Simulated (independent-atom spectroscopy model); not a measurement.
Calculated for a thin film: kinematic factor at the mean atomic weight, Rutherford cross section in the laboratory frame with L'Ecuyer screening, area = atoms × cross section. Energy loss, isotope splitting and nuclear resonances are left out, resolution is ideal, and atoms about as light as the ion give no peak. Conditions: 2 MeV ⁴He ions, scattering angle 120°.

Question: Which composition gives this spectrum?

| energy (keV) | relative intensity |
| --- | --- |
| 269 | 0.25 |
| 1052 | 14.1 |
| 1789 | 100.0 |

In this model the signal per atom, relative to the largest, is 0.00255 for the peak at 269, 0.0352 for the peak at 1052, 1.00 for the peak at 1789.

A. LiAgF₄
B. LiAgF₂
C. LiAgF₃
D. LiAg₃F₈

Answer: A. Assignments: 269 Li, 1052 F, 1789 Ag. Intensity over signal per atom gives Li 0.25/0.00255 ≈ 100, F 14.1/0.0352 ≈ 400, Ag 100.0/1.00 ≈ 100, in the ratio 1 : 4 : 1.
